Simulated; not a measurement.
Method: DFT PBE, scalar-relativistic, plane waves, PAW. Cutoff 420 eV, Γ-centred 14×14×14 mesh (3-atom cell), Gaussian smearing of 0.10 eV, no spin polarisation.

Formation energies are uncorrected and refer to the elements' standard structures at the same level.

Task: Suggest a trial structure for a cubic metal made of In and Pt, with a formation energy near −0.11 eV/atom and about 20 Å³ per atom, in a cell of 3 atoms.

Result: InPt2, space group Fm-3m (No. 225). In is surrounded by 8 Pt at 2.69 Å; around Pt lie 4 In at 2.69 Å and 6 Pt at 3.10 Å.

```
In Pt
1.0
     0.00000    3.10240    3.10240
     3.10240    0.00000    3.10240
     3.10240    3.10240    0.00000
In Pt
1 2
Direct
  0.00000 0.00000 0.00000
  0.25000 0.25000 0.25000
  0.75000 0.75000 0.75000
```

| Item | Value |
| --- | --- |
| Volume per atom | 19.91 Å³ |
| Density | 14.04 g/cm³ |
| Formation energy | −0.11 eV/atom |
| Gap on the 14×14×14 mesh of the 3-atom cell | 0 eV (a metal) |

The structure comes from a generated guess, relaxed at this level; another structure or a mixture of phases may lie lower. Other answers may fit too; this one was computed.

These runs have no spin–orbit coupling, which can matter for Pt. A structure relaxed within its symmetry needn't be a true minimum.

Wall time of the runs with 3 atoms in the input, where recorded: PBE single point, 1.5 s; PBE cell relaxation (2 runs), 8.9 to 35 s each. They ran on one thread of Arm Neoverse V1. Each time covers all that its run computed. The hosts were shared, and the program was a development build.
